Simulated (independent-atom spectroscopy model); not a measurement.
Ti₂Ag: electron backscattering and penetration

Material: Ti₂Ag, density 6.595 g/cm³ (from a DFT-relaxed cell). Monte Carlo simulation with 6000 electron tracks, free-atom Dirac elastic cross sections and the Joy-Luo stopping power; no straggling, secondaries or channelling.

Input settings:

```yaml
task: "sem"
elements: ["Ti", "Ag"]
counts: [2, 1]
density: 6.595   # g/cm^3
beam_energy: [2, 3, 10]   # keV
tilt: 45   # deg
```

Beam tilt 45° from the normal.

| beam (keV) | backscatter coefficient | mean exit energy / beam energy | depth holding 99 % of tracks (nm) | median deposition depth (nm) | radius holding 90 % of exits (nm) |
| --- | --- | --- | --- | --- | --- |
| 2 | 0.41 | 0.71 | 37 | 9.5 | 20 |
| 3 | 0.43 | 0.72 | 65 | 17 | 38 |
| 10 | 0.43 | 0.74 | 420 | 120 | 250 |

Run: 0.60 s of CPU time on 1 thread of Intel(R) Xeon(R) Processor @ 2.60GHz (shared host), peak memory 0.87 GiB.
